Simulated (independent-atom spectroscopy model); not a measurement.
**X-ray reflectivity of Cr / GaN**

Model calculation of the specular X-ray reflectivity by Parratt recursion with Névot-Croce roughness and Henke factors; no beam divergence or background; θ is the grazing angle of incidence, not 2θ. Photon energy 8047.8 eV; layers from the top.

```csv
layer,density (g/cm³),thickness (nm),roughness of its top (nm)
Cr,6.59,20.2,0.29
GaN,6.15,substrate,0.67
```

(θ (°), log₁₀ R): (0.100, -0.03), (0.150, -0.04), (0.200, -0.06), (0.250, -0.09), (0.300, -0.14), (0.350, -0.33), (0.400, -0.86), (0.450, -1.28), (0.500, -1.44), (0.550, -1.79), (0.600, -2.01), (0.650, -2.05), (0.700, -2.23), (0.750, -2.50), (0.800, -2.58), (0.850, -2.60), (0.900, -2.76), (0.950, -2.97), (1.000, -3.03), (1.050, -3.04), (1.100, -3.16), (1.150, -3.34), (1.200, -3.40), (1.250, -3.41), (1.300, -3.49), (1.350, -3.65), (1.400, -3.73), (1.450, -3.73), (1.500, -3.79), (1.550, -3.92), (1.600, -4.01), (1.650, -4.03), (1.700, -4.06), (1.750, -4.17), (1.800, -4.26), (1.850, -4.30), (1.900, -4.32), (1.950, -4.40), (2.000, -4.49), (2.050, -4.54), (2.100, -4.57), (2.150, -4.63), (2.200, -4.71), (2.250, -4.77), (2.300, -4.81), (2.350, -4.85), (2.400, -4.92), (2.450, -4.99), (2.500, -5.03), (2.550, -5.07)

The reflectivity stays below one half from 0.35° on. Away from its ends the grid shows no minima deeper than 0.02 in log₁₀ R, and log₁₀ R is -5.1 at 2.55°.
